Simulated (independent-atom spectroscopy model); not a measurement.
## Microprobe k-ratios of Th₃Sb₄

Material: Th₃Sb₄, density 9.546 g/cm³ (from a cell in the Crystallography Open Database). k-ratios are calculated against notional pure-element standards by Monte Carlo with 8000 tracks; absorption is included, secondary fluorescence is not, and H to Be give no line.

Beam 20 keV at normal incidence, take-off angle 40°.

```tsv
line	mass share (%)	k-ratio	k / mass fraction	escaping fraction	mean depth (nm)
Th Mα	58.8	0.566	0.96	0.75	300
Sb Lα	41.2	0.338	0.82	0.65	290
```

Run: 0.98 s of CPU time on 1 thread of Intel(R) Xeon(R) Processor @ 2.60GHz (shared host), peak memory 0.87 GiB. The time includes the standards where they had not yet been cached.
